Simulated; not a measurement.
NbCuN2 (R-3m), relaxed with r²SCAN (plane waves, PAW): a = b = 3.145 Å, c = 17.345 Å, α = β = 90.00°, γ = 120.00°.

| Quantity | Value |
|---|---|
| gap (eV) | 0.45 |
| ΔH_f (eV/atom) | -0.57 |
| B₀ by P(V) fit (GPa) | 208 |
| electron conductivity mass (mₑ) | 0.30 |

**Question.** The same phase is relaxed and computed with PBEsol in the same code. What are the cell and these values now?

**Answer.** a = b = 3.1214 Å, c = 17.3001 Å, α = β = 90.00°, γ = 120.00°.

- gap (eV) = 0.14
- ΔH_f (eV/atom) = -0.50
- B₀ by P(V) fit (GPa) = 209
- electron conductivity mass (mₑ) = 0.24

Typed or built starts, not in the databases checked: NbCuN2, R-3m (Nb on 3b, Cu on 3a, N on 6c). Began spin-polarised and lost the moments: NbCuN2, R-3m (Nb on 3b, Cu on 3a, N on 6c) with r²SCAN; NbCuN2, R-3m (Nb on 3b, Cu on 3a, N on 6c) with PBEsol. All cells were relaxed under the symmetry of their starts (and spin orders); stability against distortions was not tested throughout. Scalar-relativistic: spin–orbit coupling is off unless named, which matters more the heavier the elements.

Potentials: the earlier of the program's two PAW sets. The files were generated under PBE; for other functionals the program regenerates the frozen cores, and for LDA and PBEsol the local potential too.

The program is a plane-wave DFT code.

Formation energies count from the lowest solids of the elements computed at the same level, not from gases.
